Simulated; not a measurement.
Here is the system:

Li₂HfN₂:
```cif
data_HfLi2N2
_chemical_formula_sum 'Li2 Hf1 N2'
_space_group_name_H-M_alt 'P 1'
_space_group_IT_number 1
_cell_length_a 3.24405
_cell_length_b 3.24405
_cell_length_c 5.42318
_cell_angle_alpha 90.000
_cell_angle_beta 90.000
_cell_angle_gamma 120.000
loop_
_space_group_symop_operation_xyz
  'x, y, z'
loop_
_atom_site_label
_atom_site_type_symbol
_atom_site_fract_x
_atom_site_fract_y
_atom_site_fract_z
_atom_site_occupancy
Li1 Li 0.66667 0.33333 0.38340 1
Li2 Li 0.33333 0.66667 0.61660 1
Hf1 Hf 0.00000 0.00000 0.00000 1
N1 N 0.66667 0.33333 0.77843 1
N2 N 0.33333 0.66667 0.22157 1
```

This is the r²SCAN-relaxed structure.

Task: All from the unnamed program at the r²SCAN level (PAW), unless another level is named. Estimate the Bader charges.

Result: Li +0.85, Hf +2.36, N -2.03 e.

Space group P-3m1. The workflow started from a Materials Project entry (that database holds measured and hypothetical structures alike); the Crystallography Open Database copy checked does not list it. Its standing as an ambient phase is unchecked. Symmetry was held in the r²SCAN relaxation; its stability against distortions is not shown here. The run is not spin-polarised. Spin–orbit coupling is left out wherever it is not named.

Potentials: the later of the program's two PAW sets.
